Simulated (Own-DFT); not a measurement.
# Response to strain: 4H SiC, 32 atoms (C16Si16)

All numbers below are calculated, not measured. The program, named Own-DFT, is a retired in-house plane-wave density functional code that no person has reviewed. Each row is one single-point run on a periodic cell that was not relaxed, without spin or spin-orbit coupling.

Settings of every run: PBE; PseudoDojo norm-conserving scalar-relativistic files; cutoff 42 hartree; 5 x 5 x 3 k mesh centred on Gamma; Fermi-Dirac smearing of 0.1 eV.

Known limits: forces on such cells passed a denser k mesh, each cell not checked; stress not checked against mesh or cutoff.

Unstrained cell vectors in Å: (6.165, 0.000, 0.000); (-3.083, 5.339, 0.000); (0.000, 0.000, 10.068). The unstrained cell has measured lattice constants (interpolated for alloys), not those of this functional. That, the random moves and any unrelaxed bonds set the pressure at no strain. Each run strains this cell uniformly, with the atoms carried along. Every atom was also moved at random, by a Gaussian of width 0.05 Å on each axis. Strain is the symmetric tensor, in per cent. Stress is positive in tension, and the pressure is minus a third of its trace.

```
run,e_xx (%),e_yy (%),e_zz (%),e_yz (%),e_xz (%),e_xy (%),s_xx (GPa),s_yy (GPa),s_zz (GPa),s_yz (GPa),s_xz (GPa),s_xy (GPa),P (GPa),E (meV/atom)
1,0.39,-1.81,-0.82,-1.55,-1.75,-0.01,-2.57,-15.13,-13.41,-5.17,-6.87,1.16,10.37,0.0
2,-1.28,-0.83,-1.70,-0.29,-1.64,1.58,-13.03,-11.44,-19.38,-1.58,-5.69,6.14,14.62,26.0
3,-1.47,1.25,1.99,-0.90,-1.41,-1.56,-10.09,1.68,5.38,-2.68,-4.91,-6.86,1.01,0.1
4,0.66,-1.37,-1.73,1.68,0.67,-1.53,-3.29,-14.86,-17.63,7.47,1.22,-8.37,11.92,40.0
5,-1.14,-1.92,-1.52,-1.70,-0.85,-0.77,-15.42,-14.94,-18.45,-5.79,-4.60,-5.02,16.27,22.6
6,-1.29,1.14,-1.23,1.04,0.79,1.39,-12.40,-1.83,-12.38,1.28,4.43,8.53,8.87,32.5
7,1.35,1.79,1.43,1.64,0.75,0.77,3.55,4.40,3.94,3.84,1.78,4.58,-3.97,16.1
8,1.83,1.39,1.39,-0.63,1.24,1.54,7.33,3.35,2.32,-2.20,3.15,4.76,-4.33,13.1
9,0.08,-0.47,-1.15,0.83,1.26,-1.72,-6.65,-6.13,-14.23,2.53,6.07,-5.85,9.00,29.6
10,-0.97,-1.16,1.98,1.06,1.63,0.30,-7.58,-12.72,2.98,2.90,5.61,1.44,5.77,8.6
11,0.17,-0.74,-0.32,0.58,-0.17,-0.32,-5.30,-8.63,-7.06,0.85,-0.58,0.32,7.00,6.4
12,-1.18,1.90,1.63,0.82,0.07,1.44,-9.95,4.16,5.03,3.29,-0.01,5.82,0.25,2.2
13,1.78,1.61,-0.04,-1.83,-0.30,-1.77,7.52,2.67,-7.06,-6.16,-1.12,-6.99,-1.04,29.3
14,-0.79,1.30,0.09,-1.08,-0.26,0.50,-11.51,2.73,-3.55,-3.36,-2.07,1.52,4.11,11.6
15,-1.95,-0.89,1.63,-0.46,0.04,1.66,-19.38,-9.93,-0.73,-3.26,1.29,8.73,10.01,70.3
16,-1.27,-1.34,1.13,-0.21,1.94,0.84,?,?,?,?,?,?,?,?
```

E is the free energy for each atom above the lowest run shown.

## Worked fit

Each stress component was fitted by least squares to a constant and the strains of the runs shown, as fractions, with shears doubled. Shear strains stay in the fit of a normal stress only where such slopes are resolved. The slopes, in GPa:

```
stress  at no strain  per e_xx  per e_yy  per e_zz  scatter
  s_xx          -5.2  611 ± 42   42 ± 42   76 ± 40     1.85
  s_yy          -5.5   26 ± 30  523 ± 30   30 ± 29     1.35
  s_zz          -6.9   17 ± 31  121 ± 31  564 ± 29     1.36
```

Each shear stress against twice its own strain: yz 169 ± 17, xz 191 ± 21, xy 215 ± 20 GPa. These are stiffnesses along x, y and z of the frame in which the cell vectors are given, which need not be the crystal's axes. The atoms are held to the strained lattice; where symmetry lets them move under strain, relaxing them would lower some slopes. The table should be nearly symmetric about its diagonal, and what it lacks of that shows the noise. A ninth of its sum, 223 ± 6 GPa, estimates the bulk modulus near the mean pressure of these runs, 6.0 GPa, so it lies above the value at zero pressure.

## Withheld run

Question: what normal stresses and pressure should run 16 give?

The fit gives s_xx = -12.6, s_yy = -12.5, s_zz = -2.4 and P = 9.2 GPa. The calculation gave -14.49, -11.89, -1.43 and P = 9.27 GPa.
